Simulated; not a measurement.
Input file for the unnamed code:

Unnamed-code input:
```yaml
crystal:
  lattice:
    - [-2.12704847, 2.12704847, 3.9638712345]
    - [2.12704847, -2.12704847, 3.9638712345]
    - [2.12704847, 2.12704847, -3.9638712345]
  atoms:
    - { symbol: Mo, position: [0.9864402019, 0.4864402019, 0.5] }
    - { symbol: Mo, position: [0.2364402019, 0.2364402019, 0.0] }
    - { symbol: Mo, position: [0.7635597981, 0.7635597981, 0.0] }
    - { symbol: Mo, position: [0.5135597981, 0.0135597981, 0.5] }
    - { symbol: N, position: [0.25, 0.75, 0.5] }
    - { symbol: N, position: [0.5, 0.5, 0.0] }
kpoints:
  mp_grid: { grid: [14, 14, 14] }
  band_path:
    path:
      - [[0.0, 0.0, 0.0], [0.0, 0.0, 0.5], [0.25, 0.25, 0.25], [0.0, 0.5, 0.0], [0.0, 0.0, 0.0], [0.5, 0.5, -0.5], [0.3219872703, 0.6780127297, -0.3219872703]]  # Γ-X-P-N-Γ-M-S
      - [[-0.3219872703, 0.3219872703, 0.3219872703], [0.0, 0.0, 0.0]]  # S_0-Γ
      - [[0.0, 0.0, 0.5], [-0.1439745405, 0.1439745405, 0.5]]  # X-R
      - [[0.5, 0.5, -0.1439745405], [0.5, 0.5, -0.5]]  # G-M
    npoints: 12
hamiltonian:
  xc: r2scan
  pseudopotentials: { kind: paw }
scf:
  n_extra_bands: 12
  convergence: { dr2_threshold: 0.0000000001 }
  occupations: { method: gaussian, width: 0.05 }
checkpoint: { write: metal.run }
output:
  forces: true
  stress: true
  eigenvalues: true
  cutoff_correction: 700 eV
  dos:
    e_range: [-15.0, 12.0]
    de: 0.05
    nscf_kmesh: { grid: [21, 21, 21] }
    projected: { site_lists: { cell: [Mo, N] } }
```

Output (shortened):

```
Pseudopotentials: kind: paw
Pseudopotential: Mo, paw, valence charge 14
Pseudopotential: N, paw, valence charge 5
Functional definition: r2SCAN
Crystal: 6 atoms, lattice volume = 71.736 Å³
Basis set: ecut = 500 eV, 1791 PW (Γ), exchange–correlation on 160×160×160 points (64 copies of the dense FFT grid, shifted against one another)
Bands: 45, of which v1, the nominal top of the filled ones, is band 33 counted from 1 (32 counted from 0)
Symmetry: 16 space group operations
Space group: I41/amd (ITA 141), of the structure as read, at distance tolerance 4.2e-5 Å
k-points: 244 of 2744
PAW frozen core: Mo, regenerated for the run's functional
PAW frozen core: N, regenerated for the run's functional
Initial wavefunctions: pseudopotential atomic-orbital guess
Eigensolver: davidson
Functional: x = r2scan, c = r2scan; τ floored in thin density (d = 2e-4 eV/Å³)
SCF iter   1: F=—  HF=-20641.837463 eV  |F-HF|=—  |Δ(HF+E_count)|=         —  Δρ=1.22e-2  dr2=7.58e-2  dr2_τ=3.19e-1  ethr=1.77e-3  ⟨swp⟩=5.9  Hψ=41142  notcnv=0  defer=53
all-band conjugate gradients solve this SCF's bands
preconditioner: auto → Kerker (q_TF=auto, 2.691 Å⁻¹)
SCF iter   2: F=—  HF=-20641.929477 eV  |F-HF|=—  |Δ(HF+E_count)|=   9.20e-2  Δρ=7.04e-3  dr2=1.90e-2  dr2_τ=1.17e-3  ethr=1.15e-4  ⟨swp⟩=2.0  Hψ=19193  notcnv=0  defer=815
SCF iter   3: F=—  HF=-20641.932721 eV  |F-HF|=—  |Δ(HF+E_count)|=   3.24e-3  Δρ=1.48e-3  dr2=1.26e-3  dr2_τ=8.82e-5  ethr=2.89e-5  ⟨swp⟩=2.4  Hψ=18866  notcnv=0  defer=815
SCF iter   4: F=—  HF=-20641.933026 eV  |F-HF|=—  |Δ(HF+E_count)|=   3.06e-4  Δρ=1.03e-3  dr2=7.06e-4  dr2_τ=1.02e-4  ethr=1.91e-6  ⟨swp⟩=2.0  Hψ=14309  notcnv=0  defer=815
SCF iter   5: F=—  HF=-20641.932996 eV  |F-HF|=—  |Δ(HF+E_count)|=   3.06e-5  Δρ=3.62e-4  dr2=7.96e-5  dr2_τ=2.54e-6  ethr=1.07e-6  ⟨swp⟩=2.0  Hψ=12578  notcnv=0  defer=815
SCF iter   6: F=—  HF=-20641.933010 eV  |F-HF|=—  |Δ(HF+E_count)|=   1.43e-5  Δρ=4.26e-5  dr2=1.56e-6  dr2_τ=5.69e-8  ethr=1.21e-7  ⟨swp⟩=2.0  Hψ=14260  notcnv=0  defer=815
SCF iter   7: F=—  HF=-20641.933011 eV  |F-HF|=—  |Δ(HF+E_count)|=   1.18e-6  Δρ=1.06e-5  dr2=6.65e-8  dr2_τ=2.32e-9  ethr=2.37e-9  ⟨swp⟩=2.3  Hψ=16090  notcnv=0  defer=815
SCF iter   8: F=—  HF=-20641.933011 eV  |F-HF|=—  |Δ(HF+E_count)|=   4.12e-8  Δρ=1.67e-6  dr2=1.72e-9  dr2_τ=1.91e-10  ethr=1.01e-10  ⟨swp⟩=2.0  Hψ=15955  notcnv=0  defer=815
SCF iter  10: F=-20641.933011 eV  HF=-20641.933011 eV  |F-HF|=7.28e-12  |Δ(HF+E_count)|=  6.18e-11  Δρ=8.15e-8  dr2=4.49e-12  dr2_τ=5.70e-13  ethr=1.00e-12  ⟨swp⟩=9.2  Hψ=39789  notcnv=0
SCF 1 converged in 10 iterations: F = -20641.933011 eV  dr2 = 4.49e-12
NSCF: frozen V_eff on 112 k-points
NSCF: frozen V_eff on 726 k-points
SCF converged after 10 iterations
Free energy (F): -20641.933011 eV
Harris-Foulkes:  -20641.933011 eV  (|F-HF|=7.28e-12)
Internal energy: -20641.927701 eV  (E = F + TS)
E sigma→0 (E₀):  -20641.930356 eV
Entropy (-TS):   -0.005310 eV (-0.885 meV/atom)
Estimated correction to a cutoff of 700 eV: -0.016724 eV
Fermi energy:    21.116245 eV
--- Per-component energies (eV) ---
  E_band       = -208.063379
  E_kinetic    = 2029.549079
  E_local      = -3368.150636  (includes V_loc(G=0)·N_el)
  E_nonlocal   = 659.080657
  E_hartree    = 1103.320047
  E_xc         = -835.028769
  E_vxc        = -1195.880036  (∫ρ·V_xc dr)
  E_paw        = -13126.226344  (= ΣΔE_a)
  E_vpaw       = -616.508572  (= ΣTr[D̂ρ^β])
  E_aug_tail   = 0.000038  (compensation charges beyond the density's cutoff)
  E_vtau       = 77.205957  (kinetic-family band-sum trace: ∫τ·v_τ [+ j·A + Jᵃ·Aᵃ] dr)
  E_ewald      = -7103.527827
  E_core_change = -0.943944  (= ΣΔE_core)
  E_smearing   = -0.005310  (= −TS)
  E_closure    = 0.000000  (closes the sum)
  Σ components = -20641.933011   (vs F -20641.933011, Δ=0.00e0)
  [band-id]    e_kinetic+e_local+e_nonlocal+2·e_hartree+e_vxc+e_vpaw+e_augmentation_tail+e_vtau = -208.063420   (vs E_band -208.063379, Δ=-4.07e-5)
--- Forces (eV/Å), atoms counted from 1 ---
  atom   1  Mo     0.00000000     0.00000000    -0.00044413
  atom   2  Mo     0.00000000     0.00000000    -0.00044413
  atom   3  Mo     0.00000000     0.00000000     0.00044413
  atom   4  Mo     0.00000000     0.00000000     0.00044413
  atom   5  N      0.00000000     0.00000000     0.00000000
  atom   6  N      0.00000000     0.00000000     0.00000000
  max |Σ_I F_I| component: 1.86e-17 eV/Å
--- Stress (GPa, compression-positive) ---
       -0.000708       0.000000       0.000000
        0.000000      -0.000708       0.000000
        0.000000       0.000000       0.008659
  P = ⅓ Tr σ = 0.0024 GPa (0.024 kbar)
  The stress holds the Pulay correction. Without it, at fixed plane waves, as pw.x and ABINIT print it: P = -0.0982 GPa
  The stress includes an estimate of the error left by incomplete SCF convergence (largest component 0.0001 GPa).
--- Band table (eV; the first three rows and the last of 244) ---
  k-point 0: bands = ["-42.6942", "-42.4892", "-42.4718", "-42.4295", "-16.4848", "-16.2215", "-16.2215", "-16.1949", "-16.1949", "-15.9788", "-15.9588", "-15.8759", "-15.8759", "-15.5183", "-15.3294", "-15.3294", "2.5522", "3.1208", "13.9098", "14.9045", "14.9045", "15.2458", "15.3131", "15.5421", "15.5421", "15.6994", "16.2518", "18.7899", "18.7899", "19.7658", "20.0526", "20.0526", "20.5527", "20.5527", "20.7048", "21.6005", "22.9831", "23.4257", "23.6943", "23.9951", "23.9951", "24.0343", "24.4173", "25.0576", "25.6282"]
  k-point 1: bands = ["-42.6889", "-42.4909", "-42.4740", "-42.4308", "-16.4740", "-16.2689", "-16.2369", "-16.1997", "-16.1779", "-15.9814", "-15.9443", "-15.8634", "-15.8336", "-15.5282", "-15.3523", "-15.3314", "2.6215", "3.1767", "13.8577", "14.5814", "14.7098", "15.3152", "15.3519", "15.4269", "15.4692", "15.9287", "16.3461", "18.7359", "18.8500", "19.4752", "19.6999", "20.3327", "20.3606", "20.5469", "21.1928", "21.7805", "23.2215", "23.2710", "23.3984", "23.5851", "23.9256", "24.3773", "24.6680", "25.1390", "25.7286"]
  k-point 2: bands = ["-42.6737", "-42.4958", "-42.4802", "-42.4350", "-16.4406", "-16.3640", "-16.3280", "-16.1400", "-16.1314", "-16.0315", "-15.8915", "-15.8267", "-15.7535", "-15.5569", "-15.4103", "-15.3371", "2.8201", "3.3358", "13.7070", "14.0112", "14.3390", "14.8705", "15.0876", "15.4050", "15.6716", "16.2960", "16.7166", "18.5997", "19.0272", "19.1697", "19.2694", "20.0031", "20.5789", "20.7861", "21.8565", "22.1105", "22.4012", "23.0270", "23.4181", "23.7388", "24.1176", "24.3930", "25.1598", "25.3132", "26.0310"]
  k-point 243: bands = ["-42.5741", "-42.5741", "-42.4694", "-42.4694", "-16.5015", "-16.5015", "-16.0706", "-16.0706", "-15.9982", "-15.9982", "-15.9079", "-15.9079", "-15.7018", "-15.7018", "-15.4103", "-15.4103", "2.8927", "2.8927", "14.3048", "14.3048", "15.0856", "15.0856", "15.7668", "15.7668", "15.9583", "15.9583", "16.9017", "16.9017", "17.3356", "17.3356", "20.8655", "20.8655", "21.1370", "21.1370", "21.7292", "21.7292", "22.9402", "22.9402", "23.6206", "23.6206", "24.3245", "24.3245", "24.7684", "24.7684", "26.2564"]
  band table: 45 of 45 bands, residual norms ≤ 1.0e-3 eV
```

Cost: around 2.8 core-minutes (rough) on shared cores.

Space group I4_1/amd (anti-anatase). The workflow started from a Materials Project entry (that database holds measured and hypothetical structures alike); the Crystallography Open Database files this formula in space group No. 141, but the cells were not matched. Whether it is the stable phase at ambient conditions was not checked. Symmetry was held in the r²SCAN relaxation; its stability against distortions is not shown here. The run is not spin-polarised. Spin–orbit coupling is left out wherever it is not named.

Potentials: the later of the program's two PAW sets.

The unnamed code is a plane-wave DFT program.
